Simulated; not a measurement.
A generated cell, not matched to a known phase here, of RbCrBr₆: R-3, hexagonal axes (No. 148), hR8; a = b = 9.5249 Å, c = 9.1916 Å, α = β = 90.00°, γ = 120.00°; Rb 3a (0.000, 0.000, 0.000); Cr 3b (0.000, 0.000, 0.500); Br 18f (0.221, 0.027, 0.340). Calculation: r2SCAN (plane waves to 500 eV, PAW, scalar-relativistic). Element references, the lowest calculated here: Cr (Im-3m, antiferromagnetic), Rb (I4/mmm, not the ambient form), Br (Cmce).

**Question.** What formation energy of this R-3 form of RbCrBr6 from the elements does r2SCAN give?

**Answer.** -0.91 eV/atom.

A lower structure of this composition may exist.

Static energies, no anion corrections, no zero-point energy. Values are rounded to 0.01 eV/atom. Not shown to be the ambient phase of their composition (a lower form may be missing, and a cell relaxed within its start's symmetry can be a saddle point): RbCrBr6 (R-3). Spin state reached: spin-polarised, with opposite induced moments (net 0.13 μB/atom); other spin orders were not run from this start. The d or f electrons are treated with no Hubbard U. A magnetic insulating state can be missed without it.
